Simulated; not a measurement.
K$_{2}$MgH$_{4}$ in space group I4/mmm (No. 139; K on 4e, Mg on 2a, H on 4c, H on 4e) under volume change, the unnamed program at the HSE06 level (PAW), shape and atoms relaxed at each volume.

```tsv
V (Å³/atom)	E − E(relaxed) (meV/atom)	P (GPa)	gap on the k-mesh (eV)
14.254	11.2	2.75	4.73
14.724	4.7	1.69	4.65
15.194	1.1	0.78	4.57
15.664	0.0	0.00	4.50
16.134	1.0	-0.64	4.43
16.604	3.6	-1.16	4.36
17.073	7.6	-1.56	4.29
```

Task: What does a third-order Birch–Murnaghan fit give for V₀, B₀ and B′?

Result: V₀ = 15.67 Å³/atom, B₀ = 22.9 GPa, B′ = 5.2.

Task: How does the gap respond to pressure near equilibrium?

Result: dE_g/d ln V ≈ -2.4 eV, so dE_g/dP = −(dE_g/d ln V)/B₀ ≈ 110 meV/GPa (for the gap sampled on this mesh).

The first step of the workflow began from a Materials Project structure, measured or hypothetical; the Crystallography Open Database files this formula in space group No. 139, but the cells were not matched. Its standing as an ambient phase is unchecked. Symmetry was held in the HSE06 relaxation; whether a distortion lowers the energy is not shown.

Potentials: the later of the program's two PAW sets.
